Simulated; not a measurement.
BeCl2:
Space group Ibam (No. 72); a = 6.109 Å, b = 11.156 Å, c = 5.252 Å, α = β = γ = 90.00°

```
atom  site  symmetry       x       y       z
----  ----  --------  ------  ------  ------
Be      4a       222  0.0000  0.0000  0.2500
Cl      8j       ..m  0.1800  0.0986  0.0000
```
(The calculation used a cell of 6 atoms; values per cell refer to that cell.)

This is the PBE-relaxed structure.

Q: All from PBE in a plane-wave PAW code, unless another level is named. Give the smallest direct gap on the standard path.

A: 6.32 eV.

Q: Next, the conduction-band minimum?

A: at Γ.

Q: Next, the weight of the valence-edge state by species (Voronoi cells)?

A: Cl 98 %, Be 2 %.

The first step of the workflow began from a Materials Project structure, measured or hypothetical; the Crystallography Open Database files this formula in space group No. 72, but the cells were not matched. Its standing as an ambient phase is unchecked. The PBE relaxation kept the symmetry of its start; whether a distortion lowers the energy is not shown. The volume lies over 15 % above that of the usual cell of this phase: another minimum, or an error of the functional. A crystal of weakly bound chains computed without a dispersion correction: the cell and the soft elastic constants depend strongly on that.

Potentials: the later of the program's two PAW sets.
